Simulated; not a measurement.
An input:

Input:
```yaml
crystal:
  lattice:
    - [1.3003915, -5.3937853682, 0.0]
    - [1.3003915, 5.3937853682, 0.0]
    - [0.0, 0.0, 4.7773077153]
  atoms:
    - { symbol: Ta, position: [0.6774411758, 0.3225588242, 0.25] }
    - { symbol: Mo, position: [0.9317257655, 0.0682742345, 0.25] }
    - { symbol: Ta, position: [0.3225588242, 0.6774411758, 0.75] }
    - { symbol: Mo, position: [0.0682742345, 0.9317257655, 0.75] }
kpoints:
  mp_grid: { grid: [16, 16, 9] }
basis: { xc_grid: 2 }
hamiltonian:
  xc: pbesol
  pseudopotentials: { paw: { folder: ./paw }, kind: paw }
scf:
  occupations: { method: gaussian, width: 0.1 }
relax:
  f_tol: 0.002
  max_steps: 60
  cell: { stress_tol: 0.015 }
output: { eigenvalues: true }
```

Question: How many symmetry operations and irreducible k-points will the run report?

Answer: 8 operations, 365 of 2304 k-points.

Question: With a cutoff of 420 eV, how many plane waves at Γ?

Answer: 1317.

It took about 10 core-minutes (a rough figure) on shared server cores.

Space group Cmcm. The start of the workflow was typed in or built on a structure type; neither database checked (COD, Materials Project) lists it. Its standing as an ambient phase is unchecked. The PBEsol relaxation kept the symmetry of its start; whether a distortion lowers the energy is not shown. No spin polarisation was allowed. Its formation energy is positive at this level, so the cell may be metastable or incomplete. Scalar-relativistic: spin–orbit coupling is off unless named, which matters more the heavier the elements.

Potentials: the earlier of the program's two PAW sets. The files were generated under PBE; for other functionals the program regenerates the frozen cores, and for LDA and PBEsol the local potential too.

The program is a plane-wave DFT code.
